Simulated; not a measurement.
The relaxed structure here is a generated cell of Si2Ni: the first start was made by placing the elements on the sites of a structure type, and the end was not matched to a known phase here, so it may be hypothetical. Known forms of Si2Ni include space group No. 225.

The end point of a relaxation of Si₂Ni. These are PBEsol (plane waves to 420 eV, PAW, scalar-relativistic) values and carry that method's errors.

```cif
data_Ni2Si4
_chemical_formula_sum 'Si4 Ni2'
_space_group_name_H-M_alt 'P 1'
_space_group_IT_number 1
_cell_length_a 4.89392
_cell_length_b 4.89392
_cell_length_c 4.89392
_cell_angle_alpha 123.194
_cell_angle_beta 123.194
_cell_angle_gamma 84.552
loop_
_space_group_symop_operation_xyz
  'x, y, z'
loop_
_atom_site_label
_atom_site_type_symbol
_atom_site_fract_x
_atom_site_fract_y
_atom_site_fract_z
_atom_site_occupancy
Si1 Si 0.31992 0.31992 0.00000 1
Si2 Si 0.43008 0.93008 0.50000 1
Si3 Si 0.68008 0.68008 0.00000 1
Si4 Si 0.06992 0.56992 0.50000 1
Ni1 Ni 0.75000 0.25000 0.50000 1
Ni2 Ni 0.00000 0.00000 0.00000 1
```

Task: Find the space group and the Wyckoff positions (tolerance 0.01 Å).

Result: Space group I4₁/amd, origin choice 1 (No. 141); a = 4.6558 Å, b = 4.6558 Å, c = 7.2421 Å, α = 90.00°, β = 90.00°, γ = 90.00°

```tsv
atom	site	symmetry	x	y	z
Si	8e	2mm.	0.0000	0.0000	0.3199
Ni	4a	-4m2	0.0000	0.0000	0.0000
```

Task: Give the shortest distances between elements (the closest pairs, up to four, under 3.6 Å).

Result: Ni–Si 2.32 Å; Si–Si 2.46 Å; Ni–Ni 2.95 Å.

The volume per atom comes out as 13.08 Å³ and the band gap is zero (metallic). The density of states at the Fermi level comes out as about 0.42 states/eV/atom (0.05 eV Fermi–Dirac broadening, 14×14×14 k-mesh) and the magnetic moment is zero (the starting moments vanished).

No spin polarisation in the result: the starting moments vanished. A magnetic state may lie lower.

The run could not lose the symmetry of its start: the end is stationary, and may be a saddle point rather than a minimum.
